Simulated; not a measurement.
Ba:
```
CELL_PARAMETERS angstrom
      0.00000     3.57552     3.58885
      2.53713     0.00000     3.58885
      2.53713     3.57552     0.00000
ATOMIC_POSITIONS crystal
  Ba 0.50000 0.50000 0.50000
```

Relaxed with r²SCAN. Special points in fractions of this cell's reciprocal vectors: Γ (0.000, 0.000, 0.000); Y (0.500, 0.000, 0.500); C0 (0.500, 0.249, 0.749); A0 (0.500, 0.751, 0.251); Z (0.500, 0.500, 0.000); B0 (0.998, 0.500, 0.498); D0 (0.002, 0.500, 0.502); T (0.000, 0.500, 0.500); G0 (0.002, 0.502, 0.500); H0 (0.998, 0.498, 0.500); L (0.500, 0.500, 0.500).

Task: List the band energies nearest the Fermi level at these points for plane-wave PAW r²SCAN.

Result: In eV from the Fermi level; about four levels below and three above (degenerate sets whole), none deeper than 8.9 eV; points with the same levels are listed once.

```csv
k,below,above
Γ,-2.83,2.10 2.12 2.13
Y,-0.83,0.90 1.13 3.46
C0,–,0.55 0.56 0.57
Z,-0.83,0.90 1.10 3.48
B0,-0.56 -0.55,4.24 4.24 4.26
L,-0.83,0.91 1.11 3.46
```

Space group Fmmm (nearly bcc (W type)). The cell lies within 0.08 Å of space group Im-3m (bcc (W type)), so the lower symmetry may be a remainder of the relaxation. Symmetry was held in the r²SCAN relaxation. Spin–orbit coupling is left out wherever it is not named.

Potentials: the later of the program's two PAW sets.
